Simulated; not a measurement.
The relaxed structure here is a generated cell of TaN: the first start was made by a random draw of sites in a space group, and the end was not matched to a known phase here, so it may be hypothetical. Known forms of TaN include space group No. 225.

One stationary structure of TaN. Space group P4₂/mmc (No. 131). Computed with r2SCAN (plane waves to 500 eV, PAW, scalar-relativistic).

```cif
data_N2Ta2
_chemical_formula_sum 'N2 Ta2'
_space_group_name_H-M_alt 'P 1'
_space_group_IT_number 1
_cell_length_a 3.04553
_cell_length_b 3.04553
_cell_length_c 5.67031
_cell_angle_alpha 90.000
_cell_angle_beta 90.000
_cell_angle_gamma 90.000
loop_
_space_group_symop_operation_xyz
  'x, y, z'
loop_
_atom_site_label
_atom_site_type_symbol
_atom_site_fract_x
_atom_site_fract_y
_atom_site_fract_z
_atom_site_occupancy
N1 N 0.00000 0.50000 0.50000 1
N2 N 0.50000 0.00000 0.00000 1
Ta1 Ta 0.00000 0.00000 0.75000 1
Ta2 Ta 0.00000 0.00000 0.25000 1
```

```json
{
 "volume_per_atom": "13.15 Å³",
 "density": "12.31 g/cm³",
 "band_gap": "zero (metallic)",
 "Density of states at the Fermi level": "about 0.43 states/eV/atom (0.05 eV Fermi–Dirac broadening, 15×15×8 k-mesh)",
 "shortest_distances": "N–Ta 2.08 Å; Ta–Ta 2.84 Å; N–N 3.05 Å",
 "k-mesh": "15×15×8"
}
```

Band energies at high-symmetry points (eV from the Fermi level; labels of this space group; no spin-orbit coupling), from −5 eV up to 1.8 eV:

```csv
point,energies
Γ,-4.09 -3.10 -2.82 -2.82 0.23
X,-3.63 -2.43 1.22
M,-4.45 -4.42 -2.57 -1.29 -1.29
Z,-3.61 -3.61 -2.74 -2.74 1.14 1.14
R,-3.57 -1.99 0.72 1.46 1.71
A,-0.68 -0.68 0.80 0.80
```

No spin polarisation in the result.

The run could not lose the symmetry of its start: the end is stationary, and may be a saddle point rather than a minimum.
